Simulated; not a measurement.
AcBi in the zincblende structure

Computed with an electronic-structure code (plane waves, PAW, 600 eV cutoff): r²SCAN, scalar-relativistic, no spin polarisation, Γ-centred 6×6×6 mesh, 0.05 eV Gaussian smearing; PAW files: the program's generated set soft_2.

```yaml
crystal:
  lattice:
    - [0.00000, 3.81855, 3.81855]
    - [3.81855, 0.00000, 3.81855]
    - [3.81855, 3.81855, 0.00000]
  atoms:
    - { symbol: Ac, position: [0.00000, 0.00000, 0.00000] }
    - { symbol: Bi, position: [0.25000, 0.25000, 0.25000] }
```

The structure was built from a prototype; whether the compound forms in it isn't claimed.

Cell and atoms are those of this level's equilibrium.

The cell has space group F-43m (read at 0.01 Å). In it the stress is 0.00, 0.00, 0.00, 0.00, 0.00, 0.00 GPa and the largest force component 0.000 eV/Å. Each change below starts from this cell, without further relaxation. Stress is in GPa, positive in compression, in the order xx, yy, zz, yz, xz, xy; energies are counted from the cell above.

Task: One atom was moved along a Cartesian axis, and these forces appeared. Which atom, and about how far?
```
atom  Fx (eV/Å)      Fy     Fz
 Ac1      0.000   0.212  0.000
 Bi2      0.000  -0.212  0.000
```

Result: Atom 2 (Bi) is moved by 0.05 Å along y; the energy changes by 5.3 meV per cell. Moving the other atom the opposite way is the same thing.

Task: What stress follows from an engineering strain of -2 % in yz, atoms carried along?

Result: 0.02, 0.01, 0.01, 0.45, 0.00, 0.00 GPa; the energy changes by 3.1 meV per cell.
| atom | Fx (eV/Å) | Fy | Fz |
| --- | --- | --- | --- |
| Ac1 | -0.149 | 0.000 | 0.000 |
| Bi2 | 0.149 | 0.000 | 0.000 |
The change of the stress over the strain gives a clamped-atom stiffness of about 23 GPa for this component.
In a harmonic crystal the energy would rise by V(½Cε² − σ₀ε), with σ₀ the stress of the unstrained cell, = 3.1 meV, which matches.

Task: All atoms and the cell are disturbed at random:
```xyz
2
Lattice="-0.0062 3.8875 3.9051 3.7742 0.0634 3.8354 3.7962 3.8398 0.0414" Properties=species:S:1:pos:R:3 pbc="T T T"
Ac    0.0094   -0.0075    0.0162
Bi    1.8816    1.9552    1.9293
```
Give the energy change, the stress and the forces.

Result: 4.9 meV per cell; stress -0.08, -0.10, -0.12, -0.45, -0.01, 0.25 GPa. The gap on the mesh goes from 1.31 eV to 1.28 eV.
```tsv
atom	Fx (eV/Å)	Fy	Fz
Ac1	0.137	0.015	-0.107
Bi2	-0.137	-0.015	0.107
```

Kohn–Sham gaps of semilocal functionals lie under measured ones, often by a third or more. Scalar-relativistic only: spin–orbit splittings of the heavy atoms' levels are missing.

Run times: 4 timed runs behind this (r2SCAN single point; inputs of 2 atoms) needed 33 to 79 s of wall time each, on 2 threads (processor not recorded). The program was a development build.
